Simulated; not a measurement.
MgH2O2:
```yaml
crystal:
  lattice:
    - [3.19013, 0.00000, 0.00000]
    - [-1.59506, 2.76273, 0.00000]
    - [0.00000, 0.00000, 4.82752]
  atoms:
    - { symbol: Mg, position: [0.00000, 0.00000, 0.00000] }
    - { symbol: O, position: [0.33333, 0.66667, 0.21558] }
    - { symbol: O, position: [0.66667, 0.33333, 0.78442] }
    - { symbol: H, position: [0.33333, 0.66667, 0.41617] }
    - { symbol: H, position: [0.66667, 0.33333, 0.58383] }
```

Relaxed with PBE. Special points in fractions of this cell's reciprocal vectors: Γ (0.000, 0.000, 0.000); M (0.500, 0.000, 0.000); K (0.333, 0.333, 0.000); A (0.000, 0.000, 0.500); L (0.500, 0.000, 0.500); H (0.333, 0.333, 0.500).

Question: List the band energies nearest the valence-band maximum at these points for the unnamed program at the PBE level (PAW).

Answer: In eV from the valence-band maximum; about four levels below and three above (degenerate sets whole), none deeper than 8.9 eV; points with the same levels are listed once.

```
k                    below            above
-  -----------------------  ---------------
Γ    -0.65 -0.65 0.00 0.00  4.15 8.41 11.94
M  -2.94 -1.97 -1.20 -0.24  8.12 9.28 10.07
K  -2.68 -1.83 -1.83 -0.96   9.34 9.34 9.94
A  -0.53 -0.53 -0.12 -0.12  5.82 8.12 11.31
L  -2.09 -1.75 -0.96 -0.53  8.37 8.50 11.80
H  -2.25 -1.53 -1.27 -1.27  9.35 9.35 10.25
```

Space group P-3m1. The workflow started from an entry of the Crystallography Open Database (COD), which files this formula under 2 space groups. Whether it is the stable phase at ambient conditions was not checked. The PBE relaxation kept the symmetry of its start; its stability against distortions is not shown here. A crystal of weakly bound layers computed without a dispersion correction: the cell and the soft elastic constants depend strongly on that.

Potentials: the later of the program's two PAW sets.
